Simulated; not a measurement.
In DFT-r²SCAN with PAW potentials, FeBiO$_{3}$ in the trigonal phase (R3c; Fe on 6a, Bi on 6a, O on 18b) relaxes to a = 5.578 Å, c = 13.867 Å. Fe has 6 nearest neighbours from 1.95 Å (octahedral). Its formation energy from the elements is -1.45 eV/atom, with no fitted shifts.

The Kohn–Sham gap is 1.93 eV (indirect). The electron mass is 3.5, 3.8, 3.8 mₑ (principal values). The hole mass is 0.73, 2.9, 4.7 mₑ (principal values). The magnetic state found is antiferromagnetic.

The bulk modulus is 101 GPa. Bader charges are Fe +1.81, Bi +1.95, O -1.26 e.

The cell was relaxed with r²SCAN under the symmetry of its start, as lowered by the spin order. Magnetic state: antiferromagnetic, chosen from 4 collinear starts compared on coarse meshes (ties went to the first, and starts can fall back to one state), not a proven ground state. Textbook magnetic order: antiferromagnetic. Other orbital occupations within this spin state were not tried. No Hubbard U is applied. The references are the lowest solids computed at this level, not always the standard phases (solids in place of the gases). Spin–orbit coupling is left out wherever it is not named.

Potentials: the earlier of the program's two PAW sets. The files were generated under PBE; for other functionals the program regenerates the frozen cores, and for LDA and PBEsol the local potential too.
